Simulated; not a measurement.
An elastic tensor (GPa, Voigt order, standard axes) from DFT-PBEsol with PAW potentials:

```
      1     2     3      4      5      6
-  ----  ----  ----  -----  -----  -----
1   302  46.1  46.1    0.0    0.0    0.0
2  46.1   302  46.1    0.0    0.0    0.0
3  46.1  46.1   302    0.0    0.0    0.0
4   0.0   0.0   0.0  -87.9    0.0    0.0
5   0.0   0.0   0.0    0.0  -87.9    0.0
6   0.0   0.0   0.0    0.0    0.0  -87.9
```

Task: Which compound is it?
A) AlCo, rock salt
B) GaN, rock salt
C) WC, rock salt
D) CoP, CsCl type

Result: A, AlCo, rock salt

Space group Fm-3m (rock salt). The start of the workflow was typed in or built on a structure type; neither database checked (COD, Materials Project) lists it. Whether it is the stable phase at ambient conditions was not checked. Symmetry was held in the PBEsol relaxation. At this level the phase is mechanically unstable. The workflow began spin-polarised and lost its moments. Its formation energy is positive at this level, so the cell may be metastable or incomplete. As this level gives no gap, shear constants depend on the k-mesh and smearing (Fermi–Dirac, 0.1 eV here). On the denser mesh and wider smearing of the elastic run this cell carries a stress of 0.3 GPa.

Potentials: the earlier of the program's two PAW sets. The files were generated under PBE; for other functionals the program regenerates the frozen cores, and for LDA and PBEsol the local potential too.
